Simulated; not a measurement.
CaCu2S2 in space group P-3m1 (No. 164; Cu on 2d, Ca on 1a, S on 2d) at seven volumes, plane-wave PAW PBE, shape and atoms relaxed at each. One row is withheld.

```
V (Å³/atom)  P (GPa)  gap on the k-mesh (eV)
-----------  -------  ----------------------
15.838          8.94                    1.48
16.361          5.45                    1.33
16.883          2.50                    1.20
17.405          0.00                    1.07
17.927         -2.11                    0.95
18.449         -3.89                    0.83
18.971             ?                       ?
```

Problem. Fit the shown pressures and predict the withheld one.

Solution. P = (3/2)B₀(x^(7/2) − x^(5/2))[1 + (3/4)(B′ − 4)(x − 1)] with x = (V₀/V)^(2/3). Least squares on the six rows gives V₀ = 17.406 Å³/atom, B₀ = 76.4 GPa, B′ = 4.55. At V = 18.971, x = 0.9442 and P = -5.41 GPa. The run itself gave -5.39 GPa.

Problem. Do the same for the gap.

Solution. A parabola in y = ln(V/V₀) gives E_g = 1.07 + (-4.2)y + (2)y² eV; at y = 0.0861 that is 0.72 eV. The run gave 0.73 eV.

The workflow started from an entry of the Crystallography Open Database (COD, 293 K). Its standing as an ambient phase is unchecked. Symmetry was held in the PBE relaxation; whether a distortion lowers the energy is not shown. No spin polarisation was allowed.

Potentials: the later of the program's two PAW sets.
